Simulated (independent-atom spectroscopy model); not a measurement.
**KCeNb₄O₁₂: photoelectron survey**

Material: KCeNb₄O₁₂, density 4.882 g/cm³ (from a DFT-relaxed cell). Simulated survey. Each area is atoms × Dirac-Hartree-Slater cross section × dipole angular factor (unpolarised light) × TPP-2M mean free path, with flat transmission and tabulated elemental binding energies, so there are no chemical shifts. The TPP-2M gap parameter is set to 0, which shortens the paths if the solid is an insulator. Listed are full shells bound by more than 14 eV, with kinetic energy above 150 eV and area above 1 % of the strongest (a doublet is listed only if both partners pass the cuts on binding and kinetic energy, and then whole if its stronger partner passes 1 %); Auger lines and the 2s levels of N, O and F are left out, and shallow levels are bands in real solids.

Conditions: photon energy 1486.7 eV, 60° between source and analyser.

Peaks as binding energy (eV) (assignment, relative intensity): 17.0 (Ce 5p3/2, 1.9), 18.3 (K 3p, 1.4), 19.8 (Ce 5p1/2, 0.93), 30.8 (Nb 4p3/2, 11.9), 32.6 (Nb 4p1/2, 6.1), 34.8 (K 3s, 1.1), 56.4 (Nb 4s, 6.3), 109.0 (Ce 4d, 25.6), 202.3 (Nb 3d5/2, 65.7), 205.0 (Nb 3d3/2, 45.2), 206.5 (Ce 4p3/2, 10.7), 223.2 (Ce 4p1/2, 5.1), 291.0 (Ce 4s, 4.2), 294.6 (K 2p3/2, 8.5), 297.3 (K 2p1/2, 4.4), 360.6 (Nb 3p3/2, 70.8), 376.1 (Nb 3p1/2, 35.8), 378.6 (K 2s, 7.4), 466.6 (Nb 3s, 27.2), 532.0 (O 1s, 100.0), 883.8 (Ce 3d5/2, 57.5), 902.4 (Ce 3d3/2, 38.8), 1187.0 (Ce 3p3/2, 15.6), 1274.0 (Ce 3p1/2, 5.7).
